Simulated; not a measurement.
Starting cell, MoP (WC type, space group P-6m2):

```
MoP
1.0
    3.23497     0.00000     0.00000
   -1.61748     2.80157     0.00000
    0.00000     0.00000     3.18157
Mo P
1 1
Cartesian
  0.00000   0.00000   0.00000
  1.61748   0.93386   1.59078
```

In each cell atom 1 (Mo, nearest neighbour P at 2.453 Å; its periodic images, 3.2 Å or more away, move with it) moves by s·(0.707, 0.707, 0.000) (along Cartesian [110]), the rest being held.

All values below come from r2SCAN (plane waves to 500 eV, PAW, scalar-relativistic). k mesh 13×13×12 (Γ-centred), Fermi-Dirac smearing 0.05 eV. The energy includes the smearing's −TS. With partly filled bands, energies and forces of such displacements shift with the k mesh and the smearing. MoP is run without spin polarisation. MoP was relaxed with its symmetry unable to fall. The zero of ΔE is the undisplaced structure. The last digit holds for this mesh only.

```
s (Å)   ΔE (meV/cell)
------  -------------
-0.490       withheld
-0.392          941.3
-0.294          558.5
-0.196          258.4
-0.098           66.5
0.000             0.0
0.098            70.5
0.196           291.5
0.294           668.8
0.392          1198.2
0.490          1859.9
```

Q: Fit a polynomial form (powers 2, 3, 4) to the given rows and predict ΔE at s = -0.490.

A: Least squares on the 10 given rows: ΔE = (7332)·s² + (2110)·s³ + (-2546)·s⁴, in meV/cell with s in Å; root-mean-square residual 2.43 meV/cell. At -0.490 the fit gives 1365.4 meV/cell; the calculation gives 1371.8 meV/cell, so the extrapolation is off by -6.4 (-0.5 %). The quadratic term alone would give 1760.4 meV/cell.

(A displaced cell: forces are minus the slopes of the energy, force constants its curvatures, and phonons follow from these.)
